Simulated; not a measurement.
A starting guess for ZnCu₂SnSe₄:

```
CELL_PARAMETERS angstrom
     -2.87506     2.87506     5.75913
      2.87506    -2.87506     5.75913
      2.87506     2.87506    -5.75913
ATOMIC_POSITIONS crystal
  Cu 0.00000 0.00000 0.00000
  Cu 0.75000 0.25000 0.50000
  Zn 0.25000 0.75000 0.50000
  Sn 0.50000 0.50000 0.00000
  Se 0.62900 0.62800 0.51300
  Se 0.11500 0.11600 0.48700
  Se 0.37200 0.88500 0.00100
  Se 0.88400 0.37100 0.99900
```

Question: What pressure and largest force component does the unnamed program at the PBEsol level (PAW) find here?

Answer: -2.3 GPa and 0.59 eV/Å.

Question: Cell and atoms are relaxed under the start's symmetry. What changes?

Answer: The volume shrinks by 4.9 % and the energy changes by -25 meV/atom; space group I-4. Structure at the end of this first relaxation, on a 6×6×6 k-mesh:
```
CELL_PARAMETERS angstrom
     -2.82879     2.82879     5.66024
      2.82879    -2.82879     5.66024
      2.82879     2.82879    -5.66024
ATOMIC_POSITIONS crystal
  Cu 0.00000 0.00000 0.00000
  Cu 0.75000 0.25000 0.50000
  Zn 0.25000 0.75000 0.50000
  Sn 0.50000 0.50000 0.00000
  Se 0.64005 0.63009 0.53164
  Se 0.09845 0.10841 0.46836
  Se 0.36991 0.90155 0.00996
  Se 0.89159 0.35995 0.99004
```

Symmetry was held in the PBEsol relaxation. The run is not spin-polarised. Spin–orbit coupling is left out wherever it is not named.

Potentials: the later of the program's two PAW sets.
